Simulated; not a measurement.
# Eu, La, Lu sharing the Eu sites of EuH3Pd

Level of theory: PBE, collinear spin where a start has a moment, scalar-relativistic; plane waves to 420 eV (PAW set soft_2), k-mesh 4×4×4.

End member EuH3Pd, relaxed:

```
CELL_PARAMETERS angstrom
-3.80556 3.80556 3.80556
3.80556 -3.80556 3.80556
3.80556 3.80556 -3.80556
ATOMIC_POSITIONS crystal
Eu 0.50000 0.50000 0.50000
Eu 0.00000 0.00000 0.50000
Eu 0.00000 0.50000 0.00000
Eu 0.50000 0.00000 0.00000
H 0.00000 0.25000 0.25000
H 0.50000 0.75000 0.25000
H 0.50000 0.25000 0.75000
H 0.00000 0.75000 0.75000
H 0.25000 0.50000 0.75000
H 0.75000 0.00000 0.75000
H 0.75000 0.50000 0.25000
H 0.25000 0.00000 0.25000
H 0.75000 0.75000 0.00000
H 0.25000 0.25000 0.00000
H 0.25000 0.75000 0.50000
H 0.75000 0.25000 0.50000
Pd 0.00000 0.00000 0.00000
Pd 0.50000 0.50000 0.00000
Pd 0.50000 0.00000 0.50000
Pd 0.00000 0.50000 0.50000
```

The end members, relaxed in this structure: Eu: 11.02 Å³ an atom; La: 11.41 Å³ an atom; Lu: 9.82 Å³ an atom. The 4 Eu sites of a small cell are then shared in one or more ways, and cell and atoms relax.

Question: What does mixing cost, and does the volume follow the mean of the end members?

Answer: 

```
     sites taken  mixing energy (meV a mixed site)  volume (Å³ an atom)  volume over the mean of the ends (%)  moment (μB)
1 Eu, 2 La, 1 Lu                                41                10.93                                   0.1          8.3
1 Eu, 1 La, 2 Lu                                39                10.53                                   0.1          8.0
2 Eu, 1 La, 1 Lu                               9.0                10.83                                   0.2         14.9
```

The end members were relaxed in their own small cells and meshes; in the cell and mesh used here they stand at 0.00 and -0.15 and 0.06 GPa, the mixed cells at up to 0.18 GPa, so excess volumes under about 1 % aren't settled.

One relaxed mixed cell (LaEu2LuH12Pd4):

```
mixed
1.0
    -3.7924    3.7666    3.7927
     3.7923   -3.7666    3.7926
     3.7923    3.7665   -3.7927
Eu La Lu H Pd
2 1 1 12 4
Direct
  0.5003 0.4998 0.4994
  0.0004 0.4999 0.9994
  0.0006 0.9999 0.4996
  0.5004 0.0000 0.9995
  0.9858 0.2423 0.2426
  0.5009 0.7574 0.2425
  0.4996 0.2422 0.7564
  0.0149 0.7576 0.7565
  0.2525 0.5043 0.7517
  0.7480 0.9999 0.7517
  0.7480 0.4954 0.2472
  0.2524 0.9998 0.2471
  0.7432 0.7577 0.0001
  0.2574 0.2420 0.9987
  0.2575 0.7577 0.5143
  0.7432 0.2421 0.4844
  0.0001 0.9997 0.9994
  0.5004 0.4998 0.9995
  0.5004 0.9998 0.4992
  0.0005 0.4999 0.4995
```

Caveats: 4f shell without a U, which puts 4f levels too near the Fermi level; open f or d shells may hold a state above the lowest; state may not be the lowest; a small cell repeats its arrangement periodically, so this isn't a truly random crystal; the end members kept the symmetry of the structure while the mixed cells were free to distort, which can lower these; an end member made by putting another element on the site need not exist, and other phases weren't compared.

Wall time of the runs, where recorded: PBE single point (3 runs, 20 atoms), 1.4 to 5.8 s each; PBE cell relaxation (6 runs, 5 to 20 atoms), 1.7 s to 5.3 min each. They ran on 8 threads of Intel Xeon Platinum 8488C (Sapphire Rapids). Launch command: `dft run input.yaml --threads 8 --pin off --max-ram 14336MiB --backend cpu --events-out ev --progress --plain --runs-dir out`. This isn't a like-for-like benchmark. The hosts were shared, and the program was a development build.
